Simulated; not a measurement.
Input:

InP:
```
InP
1.0
    3.38724     0.00000     0.00000
    0.00000     3.38724     0.00000
    0.00000     0.00000     3.38724
In P
1 1
Direct
  0.00000   0.00000   0.00000
  0.50000   0.50000   0.50000
```

This is the PBEsol-relaxed structure.

Q: All from plane-wave PAW PBEsol, unless another level is named. Give the electronic character.

A: metallic (no gap).

Q: Give the formation energy from the elements (no fitted shifts).

A: 312 meV/atom.

Q: Predict the density of states at the Fermi level.

A: 0.57 states/eV per atom (mean over ±0.08 eV).

Q: Next, the gap with spin–orbit coupling?

A: none (metallic).

Space group Pm-3m (CsCl type). The cell is a constructed one: a structure type filled with these elements; neither database checked (COD, Materials Project) lists it. It is not the phase usual at ambient conditions (space group No. 216). The cell was relaxed with PBEsol under the symmetry of its start; its stability against distortions is not shown here. The references are the lowest solids computed at this level, not always the standard phases. Spin–orbit coupling is left out wherever it is not named.

Potentials: the earlier of the program's two PAW sets. The files were generated under PBE; for other functionals the program regenerates the frozen cores, and for LDA and PBEsol the local potential too.
